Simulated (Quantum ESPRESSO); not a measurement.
# Electric field gradients in BaLiClF₂ (changed cell)

```
CELL_PARAMETERS angstrom
      4.50343     0.00000     0.00000
      0.00000     4.36190     0.00000
      0.00000     0.00000     4.36190
ATOMIC_POSITIONS crystal
  Ba 0.00000 0.00000 0.00000
  Li 0.50000 0.50000 0.50000
  Cl 0.00000 0.50000 0.50000
  F  0.50000 0.00000 0.50000
  F  0.50000 0.50000 0.00000
```
The cell was made here from a computed Materials Project entry: one of 3 F replaced by Cl, cell and atoms relaxed (PBE without dispersion, pw.x of a modified build of Quantum ESPRESSO, symmetry kept). The parent is BaLiF3 in Pm-3m; whether this form has been observed was not checked. The swapped cell is a model, not a known phase. Stability against distortions was not tested.

Computed: field gradients by a PBE PAW density (pw.x of Quantum ESPRESSO, JTH datasets) with the all-electron reconstruction of Petrilli and co-workers, 25 Ha, k-mesh 6×6×6 through Γ.

| site | site symmetry | Vzz (10²¹ V/m²) | η_Q | ∣C_Q∣ (MHz) |
|---|---|---|---|---|
| Ba (atom 1) | 4/mmm | 4.21 | 0.00 | 24.9 (¹³⁷Ba) |
| Li (atom 2) | 4/mmm | under 0.2 | – | under 0.19 (⁷Li) |
| Cl (atom 3) | 4/mmm | -2.59 | 0.00 | 5.11 (³⁵Cl) |
| F (atoms 4, 5) | mmm | -0.62 | 0.02 | – |

Quadrupole moments taken as inputs (sizes, barn, from the tables of PySCF and pymatgen): ¹³⁷Ba 0.245, ⁷Li 0.0401, ³⁵Cl 0.0817.

Convention: |Vzz| is the largest principal value, η_Q = (Vxx − Vyy)/Vzz, |C_Q| = |eQVzz/h|. Cores are frozen. Against all-electron runs on small test molecules, this scheme's |Vzz| missed by −3 to −9 % on Cl, −6 to +4 % (−29 % in KF) on F. Ba had no test against all-electron runs. Spin–orbit coupling is left out, a limit on Ba. Static lattice: thermal averaging is not included.
